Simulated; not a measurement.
How far is this CdS2 from the hull?

Method: DFT PBE, scalar-relativistic, plane waves, PAW. Settings: cutoff 420 eV, Γ-centred meshes spaced at most about 0.3 Å⁻¹, and about 0.25 Å⁻¹ or finer for metals (2π included), Gaussian smearing. No spin polarisation.

Formation energies are uncorrected and refer to the elements' standard structures at the same level.

Temperature and zero-point effects are left out. The reference form of S is held partly by dispersion forces, which this level lacks.

The competitors are the elements and 3 reference phases of this chemical system (from databases or known types: Cd2S, CdS, CdS2), relaxed at the same level; other known phases may be missing.

The candidate was reached from: Hg2Rh type (P4/mmm).

Space group P4/mmm (No. 123). a = 5.096 Å, b = 5.096 Å, c = 2.653 Å, α = 90.00°, β = 90.00°, γ = 90.00°
```csv
atom,site,symmetry,x,y,z
Cd,1a,4/mmm,0.0000,0.0000,0.0000
S,2e,mmm.,0.0000,0.5000,0.5000
```

The lowest competing mixture at this composition:

| phase | space group | source | share of atoms | ΔE_f (eV/atom) |
| --- | --- | --- | --- | --- |
| S | - | element | 0.3333 | -0.0011 |
| CdS | P6_3mc (No. 186) | COD | 0.6667 | -0.660 |

The lowest database cell of S (-0.0011) lies slightly below the reference, hence the non-zero entry.

**Question.** What are the hull's energy here, the candidate's formation energy and its margin?

**Answer.** The hull lies at -0.440 eV/atom, the weighted sum of the last column. The candidate has 0.383 eV/atom, which is 0.82 eV/atom above it. The candidate matches no cell in the subsets of the Crystallography Open Database and the Materials Project at hand. A phase this far over the hull is unlikely to be made.
